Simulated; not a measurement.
Data:

ZrSe$_{2}$:
Space group P-3m1 (No. 164); a = b = 3.8105 Å, c = 6.4154 Å, α = β = 90.00°, γ = 120.00°

```csv
atom,site,symmetry,x,y,z
Zr,1a,-3m.,0.0000,0.0000,0.0000
Se,2d,3m.,0.3333,0.6667,0.2434
```

This is the r²SCAN-relaxed structure.

Question: All from r²SCAN in a plane-wave PAW code, unless another level is named. Estimate the smallest direct gap on the standard path.

Answer: 1.43 eV.

Question: Give the band gap.

Answer: 0.76 eV (indirect).

Question: What about the formation energy from the elements (no fitted shifts)?

Answer: -1.58 eV/atom.

Question: What about the conduction-band minimum?

Answer: at L (3 equivalent valleys).

Question: And the valence-band maximum?

Answer: at Γ.

The cell was relaxed with r²SCAN under the symmetry of its start. No spin polarisation was allowed. A crystal of weakly bound layers computed without a dispersion correction: the cell and the soft elastic constants depend strongly on that. The references are the lowest solids computed at this level, not always the standard phases. Scalar-relativistic: spin–orbit coupling is off unless named, which matters more the heavier the elements.

Potentials: the later of the program's two PAW sets.
